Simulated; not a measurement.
AlP:
```yaml
crystal:
  lattice:
    - [0.00000, 2.73931, 2.73931]
    - [2.73931, 0.00000, 2.73931]
    - [2.73931, 2.73931, 0.00000]
  atoms:
    - { symbol: P, position: [0.75000, 0.75000, 0.75000] }
    - { symbol: Al, position: [0.00000, 0.00000, 0.00000] }
```

Relaxed with r²SCAN.

Give the Bader charges and basin volumes of the independent atoms, r²SCAN in a plane-wave PAW code.



```
atom  Bader charge (e)  Bader volume (Å³)
----  ----------------  -----------------
P1               -2.19               34.8
Al2              +2.19                6.3
```

Space group F-43m (zinc blende). Symmetry was held in the r²SCAN relaxation.

Potentials: the later of the program's two PAW sets.
